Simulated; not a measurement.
Rb2PtTe2 in 4 trial structures

Rb2PtTe2 was placed in 4 structures, taken from a database of computed structures, borrowed from other compounds or built from prototypes, and relaxed with PBEsol and then r2SCAN+rVV10, symmetry kept. Energies are static, from a final single point; gaps are the least over its mesh and special points. Computed values for non-magnetic cells; some structures come from databases, others from prototypes and may be hypothetical.

```csv
start,ends in,volume (Å³/atom),"energy, r2SCAN+rVV10 (meV/atom)","gap, r2SCAN+rVV10 (eV)",shaken (PBEsol)
database cell Immm (5 atoms),Immm,34.32,0,1.17,returns (10 atoms)
K2P2Pd type (No. 63),Cmcm,34.63,119,0.33,not tested
Nb2B2Mo type (No. 127),P4/mbm,31.53,290,metal,not tested
Bi2Te2S type (No. 166),R-3m,32.49,1200,metal,not tested
```
Energies count from the lowest cell; the last column tells what a randomly displaced small cell does when relaxed without symmetry, which tests only the distortions that fit it.

Of the symmetric cells the lowest is the one started from database cell Immm (5 atoms), which ends in Immm (No. 71), 119 meV an atom below the next (K2P2Pd type (No. 63)). Other structures, not tried here, could lie lower.

The cells in order of energy (the first three):
- database cell Immm (5 atoms): Immm, 34.32 Å³ an atom. Rb has 6 Te at 3.61–3.72 Å and 2 Pt at 3.74 Å; Te has 2 Pt at 2.65 Å and 6 Rb at 3.61–3.72 Å; Pt has 4 Te at 2.65 Å and 4 Rb at 3.74 Å.
- K2P2Pd type (No. 63): Cmcm, 34.63 Å³ an atom. Around Rb lie 2 Pt at 3.26 Å and 6 Te at 3.58–3.86 Å; around Rb lie 6 Te at 3.66–3.87 Å; around Te lie 2 Pt at 2.67 Å and 6 Rb at 3.58–3.87 Å; around Pt lie 4 Te at 2.67 Å and 2 Rb at 3.26 Å.
- Nb2B2Mo type (No. 127): P4/mbm, 31.53 Å³ an atom. Rb has 1 Rb at 3.31 Å and 6 Te at 3.42–3.75 Å; Te has 2 Pt at 2.76 Å and 6 Rb at 3.42–3.75 Å; Pt has 4 Te at 2.76 Å.

The lowest symmetric cell:
```xyz
5
Lattice="-1.9995 4.0361 5.3166 1.9995 -4.0361 5.3166 1.9995 4.0361 -5.3166" Properties=species:S:1:pos:R:3 pbc="T T T"
Rb    0.0000    4.0361    2.1505
Rb    1.9995    0.0000    3.1661
Te    1.9995    1.7445    0.0000
Te    0.0000    2.2916    5.3166
Pt    0.0000    0.0000    0.0000
```

Spin-orbit coupling is left out, which matters wherever the heavy atoms make up the band edges.

Wall-clock times with 5 to 10 atoms in the input: r2SCAN+rVV10 single point (4 runs), 34 to 67 s each; PBEsol relaxation (5 runs), 62 s to 22 min each; r2SCAN+rVV10 relaxation (4 runs), 89 s to 3.6 min each. They ran on 2 to 4 threads of various Arm Neoverse and Intel Xeon processors. Launch command of the longest: `dft run input.yaml --threads 2 --pin off --max-ram 2211MiB --backend cpu --events-out ev --progress --plain --runs-dir out`. The times give a sense of scale, and aren't a controlled comparison. The hosts were shared, so the times are rough. The program was a development build.
